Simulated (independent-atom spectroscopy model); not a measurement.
## X-ray reflectivity of IrO₂ / C / Cr / GaAs

Simulated: specular X-ray reflectivity by Parratt recursion with Névot-Croce roughness and Henke factors; no beam divergence or background; θ is the grazing angle of incidence, not 2θ. Photon energy 8047.8 eV; layers from the top.

```
layer  density (g/cm³)  thickness (nm)  roughness of its top (nm)
 IrO₂            11.48            46.9                       0.17
    C             2.15            7.24                        0.4
   Cr              6.7            38.6                       0.34
 GaAs             5.32       substrate                       0.31
```

(θ (°), log₁₀ R): (0.060, -0.01), (0.070, -0.01), (0.080, -0.01), (0.090, -0.01), (0.100, -0.02), (0.110, -0.02), (0.120, -0.02), (0.130, -0.02), (0.140, -0.02), (0.150, -0.02), (0.160, -0.03), (0.170, -0.03), (0.180, -0.03), (0.190, -0.03), (0.200, -0.03), (0.210, -0.04), (0.220, -0.04), (0.230, -0.04), (0.240, -0.04), (0.250, -0.05), (0.260, -0.05), (0.270, -0.05), (0.280, -0.06), (0.290, -0.06), (0.300, -0.06), (0.310, -0.07), (0.320, -0.07), (0.330, -0.08), (0.340, -0.08), (0.350, -0.09), (0.360, -0.10), (0.370, -0.11), (0.380, -0.12), (0.390, -0.13), (0.400, -0.15), (0.410, -0.17), (0.420, -0.21), (0.430, -0.27), (0.440, -0.37), (0.450, -0.47), (0.460, -0.57), (0.470, -0.73), (0.480, -0.79), (0.490, -0.79), (0.500, -0.87), (0.510, -1.06), (0.520, -1.18), (0.530, -1.09), (0.540, -1.05), (0.550, -1.14), (0.560, -1.31), (0.570, -1.45), (0.580, -1.48), (0.590, -1.39), (0.600, -1.33), (0.610, -1.40), (0.620, -1.54), (0.630, -1.65), (0.640, -1.71), (0.650, -1.76)

The reflectivity stays below one half from 0.44° on. Away from its ends the grid shows 2 minima deeper than 0.02 in log₁₀ R, and log₁₀ R is -1.8 at 0.65°.
